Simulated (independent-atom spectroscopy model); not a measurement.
Model calculation of the angle-resolved photoelectron peak ratio of a uniform film on a substrate, with effective attenuation lengths from TPP-2M inelastic mean free paths (nominal band gaps) corrected for elastic scattering by the single-scattering albedo, Dirac-Hartree-Slater cross sections, magic-angle geometry in the dipole approximation. Angles are from the surface normal. Film Pd (11.04 g/cm³) on Al₂O₃ (3.95 g/cm³), photon energy 9251.7 eV, peaks Pd 2p3/2 (film) and Al 1s (substrate).

Attenuation lengths: 5.41 nm for the film peak in the film, 6.68 nm for the substrate peak in the film and 12.7 nm in the substrate.

Question: The model is R = R∞·[1 − exp(−d/(L_f cos θ))]/exp(−d/(L_s cos θ)), with L_f and L_s the lengths of the film and substrate peaks in the film, and R∞ = 3.507 the ratio of the two bulk signals. How thick is the film?

```
emission angle (°)  film/substrate ratio
                 0                  12.7
                10                  13.1
                20                  14.3
                30                  16.7
                40                  21.6
                45                  25.8
                50                  32.4
                55                  43.4
```

Answer: d = 9.8 nm. At normal emission 1 − exp(−d/L_f) = 0.837 and exp(−d/L_s) = 0.230, which gives R ≈ 12.7.
